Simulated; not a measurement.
Data:

FeCo:
```
FeCo
1.0
    2.80027     0.00000     0.00000
    0.00000     2.80027     0.00000
    0.00000     0.00000     2.80027
Fe Co
1 1
Direct
  0.00000   0.00000   0.00000
  0.50000   0.50000   0.50000
```
The run is spin-polarised.

This is the PBEsol-relaxed structure.

Task: All from DFT-PBEsol with PAW potentials, unless another level is named. Give the magnetic order.

Result: ferromagnetic.

Space group Pm-3m (CsCl type). The cell was relaxed with PBEsol under the symmetry of its start. The final state is ferromagnetic, chosen from 4 collinear starts compared on coarse meshes (ties went to the first, and starts can fall back to one state), not a proven ground state. Textbook magnetic order: ferromagnetic.

Potentials: the earlier of the program's two PAW sets. The files were generated under PBE; for other functionals the program regenerates the frozen cores, and for LDA and PBEsol the local potential too.
